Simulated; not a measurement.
A starting guess for ScAlN2:

```
CELL_PARAMETERS angstrom
      3.28000     0.00000     0.00000
     -1.64000     2.84056     0.00000
      0.00000     0.00000     5.10000
ATOMIC_POSITIONS crystal
  Sc 0.33333 0.66667 0.00000
  N  0.33333 0.66667 0.38500
  Al 0.66667 0.33333 0.50000
  N  0.66667 0.33333 0.88500
```

### Question
What pressure and largest force component does the unnamed program at the r²SCAN level (PAW) find here?

### Answer
9.6 GPa and 3.16 eV/Å.

### Question
Cell and atoms are relaxed under the start's symmetry. What changes?

### Answer
The volume grows by 4.0 % and the energy changes by -90 meV/atom; space group P3m1. Structure at the end of this first relaxation, on an 8×8×5 k-mesh:
```
CELL_PARAMETERS angstrom
      3.32266     0.00000     0.00000
     -1.66133     2.87751     0.00000
      0.00000     0.00000     5.16905
ATOMIC_POSITIONS crystal
  Sc 0.33333 0.66667 0.99078
  N  0.33333 0.66667 0.40829
  Al 0.66667 0.33333 0.50402
  N  0.66667 0.33333 0.86691
```

The start of the workflow was typed in or built on a structure type; neither database checked (COD, Materials Project) lists it. Whether it is the stable phase at ambient conditions was not checked. Symmetry was held in the r²SCAN relaxation; whether a distortion lowers the energy is not shown. The run is not spin-polarised.

Potentials: the earlier of the program's two PAW sets. The files were generated under PBE; for other functionals the program regenerates the frozen cores, and for LDA and PBEsol the local potential too.
